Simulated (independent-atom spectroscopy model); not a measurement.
# Microprobe k-ratios of RbGeBr₃

Material: RbGeBr₃, density 3.707 g/cm³ (from a DFT-relaxed cell). Simulated microprobe data: single-scattering Monte Carlo (8000 tracks, Dirac elastic cross sections, Joy-Luo stopping), k-ratios against notional pure-element standards, absorption on the way out, no fluorescence or Coster-Kronig feeding. H to Be give no line.

Beam 25 keV at normal incidence, take-off angle 40°.

```tsv
line	mass share (%)	k-ratio	k / mass fraction	escaping fraction	mean depth (nm)
Rb Lα	21.5	0.0766	0.36	0.21	1100
Ge Lα	18.2	0.151	0.83	0.39	1200
Br Lα	60.3	0.409	0.68	0.37	1200
```

Run: 6.1 s of CPU time on 1 thread of Intel(R) Xeon(R) Processor @ 2.60GHz (shared host), peak memory 0.87 GiB. The time includes the standards where they had not yet been cached.
